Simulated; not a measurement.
In PBEsol (plane waves, PAW), Ga2Cu in the tetragonal phase (P4/mmm; Ga on 2h, Cu on 1a) relaxes to a = 2.795 Å, c = 5.769 Å. Its formation energy from the elements is -0.10 eV/atom, with no fitted shifts.

Electronic character: metallic (no gap). Gap from PBEsol with spin–orbit coupling: none (metallic).

The bulk modulus is 93.9 GPa. The relaxed-ion elastic constants in GPa are C11 = 130, C12 = 74.9, C13 = 62.5, C33 = 205, C44 = 38.4, C66 = 54.8. The elastic constants imply a Debye temperature near 320 K. The highest mode at Γ lies at 242 cm⁻¹.

The first step of the workflow began from a Materials Project structure, measured or hypothetical; the Crystallography Open Database files this formula in space group No. 123, but the cells were not matched. Its standing as an ambient phase is unchecked. The cell was relaxed with PBEsol under the symmetry of its start; of distortions, only those at the zone centre were tested. The run is not spin-polarised. As this level gives no gap, shear constants depend on the k-mesh and smearing (Fermi–Dirac, 0.1 eV here). As this level gives no gap, phonon frequencies hold no LO–TO term and depend on the k-mesh and smearing (Fermi–Dirac, 0.1 eV here). Axis ratios of metals converge slowly with the k-mesh, so a and c are less sure than the volume. On the denser mesh and wider smearing of the elastic run this cell carries a stress of 0.6 GPa. The references are the lowest solids computed at this level, not always the standard phases. Scalar-relativistic: spin–orbit coupling is off unless named, which matters more the heavier the elements.

Potentials: the later of the program's two PAW sets.
